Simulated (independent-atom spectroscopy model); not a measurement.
# Photoelectron survey of K₃AlTe₃

Material: K₃AlTe₃, density 3.237 g/cm³ (from a DFT-relaxed cell). Simulated without chemical shifts from Dirac-Slater cross sections, dipole angular factors and TPP-2M paths; analyser transmission is flat. The TPP-2M gap parameter is set to 0, which shortens the paths if the solid is an insulator. At this photon energy non-dipole terms are ignored and TPP-2M is extrapolated. Listed are full shells bound by more than 14 eV, with kinetic energy above 150 eV and area above 1 % of the strongest (a doublet is listed only if both partners pass the cuts on binding and kinetic energy, and then whole if its stronger partner passes 1 %); Auger lines and the 2s levels of N, O and F are left out, and shallow levels are bands in real solids.

Conditions: photon energy 2984.3 eV, 90° between source and analyser.

Peaks as binding energy (eV) (assignment, relative intensity): 18.3 (K 3p, 1.8), 34.8 (K 3s, 3.1), 40.4 (Te 4d5/2, 12.8), 41.9 (Te 4d3/2, 9.2), 103.3 (Te 4p, 35.9), 117.8 (Al 2s, 2.3), 169.4 (Te 4s, 12.5), 294.6 (K 2p3/2, 11.4), 297.3 (K 2p1/2, 5.9), 378.6 (K 2s, 23.0), 573.0 (Te 3d5/2, 80.1), 583.4 (Te 3d3/2, 56.7), 820.8 (Te 3p3/2, 100.0), 870.8 (Te 3p1/2, 51.0), 1006.0 (Te 3s, 41.8), 1559.0 (Al 1s, 22.9).
